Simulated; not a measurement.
# Energy over volume and axial ratio for hypothetical InP (wurtzite)

hypothetical InP (wurtzite)

```
InP
1.0
    4.16898     0.00000     0.00000
   -2.08449     3.61044     0.00000
    0.00000     0.00000     6.84557
In P
2 2
Cartesian
  2.08449   1.20348   6.84458
  0.00000   2.40696   3.42179
  2.08449   1.20348   4.28084
  0.00000   2.40696   0.85806
```

The relaxed cell is deformed in two ways at once: its volume V is scaled, and at that volume it is stretched along z (the c axis of the conventional cell) so that c/a changes. Fractional atomic positions are held.

These are r2SCAN (plane waves to 500 eV, PAW, scalar-relativistic) values and carry that method's errors. k mesh 9×9×5 (Γ-centred), Fermi-Dirac smearing 0.05 eV. The energy includes the smearing's −TS. Stress and pressure are positive under compression. As the atoms are clamped, bonds stretch with the cell, which overstates energies and stresses. InP was placed on the wurtzite prototype; in this space group it isn't among the measured cells at hand, so it is a hypothetical phase, unless it forms under other conditions; the measured ambient cells at hand have space group No. 216. InP was relaxed with its symmetry unable to fall. The zero of ΔE is the relaxed starting cell.

ΔE (eV/atom), with V/V₀ across and (c/a)/(c/a)₀ down:

```csv
(c/a)/(c/a)₀ \ V/V₀,0.920,0.960,1.000,1.040,1.080
0.880,0.2142,0.1667,0.1427,0.1378,0.1481
0.940,0.0792,0.0441,0.0313,0.0365,0.0560
1.000,0.0409,0.0095,0.0000,0.0081,0.0303
1.060,0.0707,0.0366,0.0247,0.0306,0.0508
1.120,0.1482,0.1069,0.0885,0.0884,0.1030
```

σzz (GPa), with V/V₀ across and (c/a)/(c/a)₀ down:

| (c/a)/(c/a)₀ \ V/V₀ | 0.920 | 0.960 | 1.000 | 1.040 | 1.080 |
|---|---|---|---|---|---|
| 0.880 | 28.9 | 22.3 | 16.9 | 12.4 | 8.7 |
| 0.940 | 16.1 | 11.1 | 7.0 | 3.7 | 1.0 |
| 1.000 | 6.9 | 3.1 | 0.0 | -2.5 | -4.4 |
| 1.060 | 0.5 | -2.4 | -4.8 | -6.6 | -8.0 |
| 1.120 | -3.7 | -6.0 | -7.8 | -9.2 | -10.2 |

Read from the data:

| Item | Value |
|---|---|
| Modulus against c/a change at fixed volume, (3/4V)·∂²E/∂(ln c/a)² (fit, atoms clamped) | 72 GPa, an upper bound as the atoms could relax |
| Lowest place on the grid | V/V₀ = 1.000, (c/a)/(c/a)₀ = 1.000 (0.0 meV/atom) |
| Highest place on the grid | V/V₀ = 0.920, (c/a)/(c/a)₀ = 0.880 (214.2 meV/atom) |

(Under strain, the slope of the energy per volume gives the stress and its curvature an elastic modulus.)
